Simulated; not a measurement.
**The Ni–Cl system**

Method: DFT PBE, scalar-relativistic, plane waves, PAW. All cells share a 420 eV cutoff and Γ-centred k meshes spaced at most about 0.3 Å⁻¹ (about 0.25 or finer for metals, 2π included). Spin is collinear in cells that carry moments; the others ran without spin or lost their moments.

Formation energies are uncorrected and refer to the elements' standard structures at the same level (Cl₂ as a molecule).

Temperature and zero-point effects are left out. Weakly bound directions are ill-defined at this level, which has no dispersion term (NiCl P6_3/mmc, NiCl2 R-3m, NiCl4 Cmmm). Kohn–Sham gaps at this level usually fall short of measured ones. In such compounds of Ni a zero gap at this level may well be an artefact, since no Hubbard U is applied. In NiCl3 Pm-3m an odd number of electrons in the primitive cell allows no gap without spin; a larger cell or a magnetic state could open one. A magnetic state wasn't ruled out in cells without spin, among them NiCl3 Pm-3m. The magnetic state reached may not be the lowest.

Database cells and invented structures were relaxed alike (other known phases may be missing); the table has the lowest at each composition.

```csv
phase,lowest structure,reached from,V (Å³/atom),ΔE_f (eV/atom),above hull (eV/atom),gap on mesh (eV),sum of site moments (μB/atom)
Ni3Cl,Pm-3m (No. 221),Cu3Au (L1_2) type (Pm-3m),12.5,0.608,0.861,0.00,0.55
NiCl,P6_3/mmc (No. 194),hexagonal BN type (P6_3/mmc),24.8,-0.008,0.499,0.00,0.29
NiCl2,R-3m (No. 166),a Materials Project cell,23.4,-0.675,0.000,1.17,0.63
NiCl3,Pm-3m (No. 221),ReO3 type (Pm-3m),24.4,-0.259,0.248,0.00,-
NiCl4,Cmmm (No. 65),OsCl4 type (Cmmm),26.7,-0.318,0.088,0.00,0.15
```

On the hull of the phases computed: NiCl2.

NiCl4 in this cell would release 88 meV/atom by parting into 40.0 % Cl₂ gas + 60.0 % NiCl2 (shares of atoms). NiCl3 in this cell would release 248 meV/atom by parting into 25.0 % Cl₂ gas + 75.0 % NiCl2 (shares of atoms). NiCl in this cell would release 0.50 eV/atom by parting into 25.0 % Ni + 75.0 % NiCl2 (shares of atoms). Some candidate types were left out of the draw beforehand, so a known form may be missing.
